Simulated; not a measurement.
Relaxed CaC₂ (space group I4/mmm):

```xyz
3
Lattice="-1.9331 1.9331 3.1964 1.9331 -1.9331 3.1964 1.9331 1.9331 -3.1964" Properties=species:S:1:pos:R:3 pbc="T T T"
Ca     0.0000     0.0000     0.0000
C      0.0000     0.0000     3.8224
C      0.0000     0.0000     2.5705
```

Scan: atom 2 (C, nearest neighbour C at 1.252 Å; its periodic images, 3.9 Å or more away, move with it) is displaced along Cartesian z, direction (0.000, 0.000, 1.000) in Cartesian axes, by s. The other atoms stay.

Level of theory: r2SCAN (plane waves to 500 eV, PAW, scalar-relativistic). k mesh 10×10×10 (Γ-centred), Fermi-Dirac smearing 0.05 eV. The energy includes the smearing's −TS. Left out: 3 of 11 points, with atoms too close for the PAW data. CaC2 was relaxed with its symmetry unable to fall. This structure of CaC2 comes from the Materials Project and wasn't matched to a measured cell, so whether it has been observed is unchecked. ΔE is measured from the undisplaced structure.

```tsv
s (Å)	ΔE (meV/cell)
-0.100	498
-0.050	113
0.000	0
0.050	93
0.100	341
0.150	702
0.200	withheld
0.250	1655
```

Task: Fit a polynomial form (powers 2, 3, 4) to the given rows and predict ΔE at s = 0.200.

Result: Least squares on the 7 given rows: ΔE = (41180)·s² + (-78310)·s³ + (78060)·s⁴, in meV/cell with s in Å; root-mean-square residual 0.3 meV/cell. At 0.200 the fit gives 1146 meV/cell; the calculation gives 1148 meV/cell, so the interpolation is off by -2 (-0.2 %). The quadratic term alone would give 1647 meV/cell.

(A displaced cell: forces are minus the slopes of the energy, force constants its curvatures, and phonons follow from these.)
